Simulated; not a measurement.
W$_{2}$CCl$_{2}$ as a free-standing sheet: computed properties

W2CCl2:
```
CELL_PARAMETERS angstrom
      3.11927     0.00000     0.00000
     -1.55963     2.70136     0.00000
      0.00000     0.00000    39.00000
ATOMIC_POSITIONS crystal
  Cl 0.00000 0.00000 0.42149
  W  0.66667 0.33333 0.47022
  C  0.00000 0.00000 0.50000
  W  0.33333 0.66667 0.52978
  Cl 0.00000 0.00000 0.57851
```
Free-standing layer in the xy plane with vacuum along z and no interaction between images.

Method: plane-wave PAW PBE. Lattice and atoms are relaxed at this level; other levels are named.

### Structure

| Item | Value |
|---|---|
| In-plane lattice | a = 3.119 Å |
| Distance between the outermost nuclei | 6.12 Å |

### Electronic structure

| Property | Result |
|---|---|
| Electronic character | metallic |
| Work function | 4.39 eV |
| Gap with spin–orbit coupling | none |

### Phonons

| Item | Result |
|---|---|
| Highest zone-centre frequency | 598 cm⁻¹ |
| Dynamical stability at Γ | no clearly imaginary mode |

Space group P-3m1 (M2XT2 MXene (hcp sites)-type). The layer was typed in or built on a layer type; whether it exists free-standing was not checked. The cell was relaxed with PBE under the symmetry of its start. The run is not spin-polarised. As this level gives no gap, phonon frequencies hold no LO–TO term and depend on the k-mesh and smearing (Fermi–Dirac, 0.1 eV here). Scalar-relativistic: spin–orbit coupling is off unless named, which matters more the heavier the elements.

Potentials: the later of the program's two PAW sets.
